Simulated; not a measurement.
Ca (bcc (W type)), relaxed with r²SCAN (plane waves, PAW): a = b = c = 4.425 Å, α = β = γ = 90.00°.

Q: The same phase is relaxed and computed with PBEsol in the same code. What is the cell now?

A: a = 4.322 Å, b = 4.322 Å, c = 4.322 Å, α = 90.00°, β = 90.00°, γ = 90.00°.

Not the usual ambient phase: Ca, bcc (W type). All cells were relaxed under the symmetry of their starts (and spin orders); stability against distortions was not tested throughout.

Potentials: the earlier of the program's two PAW sets. The files were generated under PBE; for other functionals the program regenerates the frozen cores, and for LDA and PBEsol the local potential too.

The program is a plane-wave DFT code.
